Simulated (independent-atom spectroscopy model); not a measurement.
**BaLi₂Mg₂Si₂: electron-excited X-ray lines**

Material: BaLi₂Mg₂Si₂, density 2.698 g/cm³ (from a cell in the Crystallography Open Database). Calculated thin-foil intensities (RBEB ionisation, xraylib yields and rates) for an ideal detector. Only a fixed set of main lines is modelled (Kα, Kβ; from Sc Lℓ, Lη, Lα, Lβ1-4,6,15, Lγ1-3; from Gd Mα and Mβ, which are rough), and Siegbahn partners within 80 eV are merged at their weighted mean. Lines under 0.5 % are left out.

Conditions: 120 keV beam, spectrum up to 40 keV.

Peaks as energy (keV) (assignment, relative intensity): 1.254 (Mg Kα1,2, 90.0), 1.740 (Si Kα1,2, 100.0), 1.836 (Si Kβ1,3, 2.8), 3.954 (Ba Lℓ, 2.0), 4.331 (Ba Lη, 0.63), 4.465 (Ba Lα1,2, 51.2), 4.827 (Ba Lβ1, 22.7), 4.897 (Ba Lβ3,4, 8.9), 5.157 (Ba Lβ2,15, 8.1), 5.531 (Ba Lγ1, 3.7), 5.804 (Ba Lγ2,3, 2.0), 31.817 (Ba Kα2, 2.8), 32.194 (Ba Kα1, 5.1), 36.353 (Ba Kβ1,3, 1.5).

Problem. How do the shares of the listed intensity compare with the atomic fractions?

Solution. Ba: 36.0 % of the intensity, 14.3 % of the atoms; Si: 34.1 % of the intensity, 28.6 % of the atoms; Mg: 29.9 % of the intensity, 28.6 % of the atoms. Ionisation cross sections and fluorescence yields differ from line to line. No peak is listed for Li (not excited, outside the range or under the cut).
